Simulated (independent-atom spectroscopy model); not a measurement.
Photoelectron survey of Pt

Material: Pt, density 21.136 g/cm³ (from a DFT-relaxed cell). Simulated survey. Each area is atoms × Dirac-Hartree-Slater cross section × dipole angular factor (unpolarised light) × TPP-2M mean free path, with flat transmission and tabulated elemental binding energies, so there are no chemical shifts. The TPP-2M gap parameter is set to 0, which shortens the paths if the solid is an insulator. Listed are full shells bound by more than 14 eV, with kinetic energy above 150 eV and area above 1 % of the strongest (a doublet is listed only if both partners pass the cuts on binding and kinetic energy, and then whole if its stronger partner passes 1 %); Auger lines and the 2s levels of N, O and F are left out, and shallow levels are bands in real solids.

Conditions: photon energy 1253.6 eV, 54.7° between source and analyser.

```
binding energy (eV)  assignment  relative intensity
               51.7    Pt 5p3/2                 9.5
               65.3    Pt 5p1/2                 3.9
               71.2    Pt 4f7/2               100.0
               74.5    Pt 4f5/2                78.2
              101.7       Pt 5s                 4.1
              314.6    Pt 4d5/2                88.9
              331.6    Pt 4d3/2                59.5
              519.4    Pt 4p3/2                36.7
              609.1    Pt 4p1/2                11.6
              725.4       Pt 4s                 9.7
```
